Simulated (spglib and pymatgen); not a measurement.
```yaml
crystal:
  lattice:
    - [3.83132, 0.00000, 0.00000]
    - [-1.91566, 3.31802, 0.00000]
    - [0.00000, 0.00000, 6.33262]
  atoms:
    - { symbol: Si, position: [0.33333, 0.66667, 0.06301] }
    - { symbol: Si, position: [0.66667, 0.33333, 0.93699] }
    - { symbol: Si, position: [0.66667, 0.33333, 0.56301] }
    - { symbol: Si, position: [0.33333, 0.66667, 0.43699] }
```

### Question
Give the reciprocal lattice vectors (with 2π) and the volume of the Brillouin zone.

### Answer
rows in 1/Å:
```
1.6400  0.9468  0.0000
0.0000  1.8937  0.0000
0.0000  0.0000  0.9922
```

Zone volume 3.081 Å⁻³.

### Question
Reduce the Γ-centred 12×12×6 Monkhorst–Pack mesh by symmetry and time reversal: how many points are left?

### Answer
76 of 864.

Coordinates from mp-165 of the Materials Project (computed, not measured). (spglib and pymatgen; tolerance 0.01 Å.)
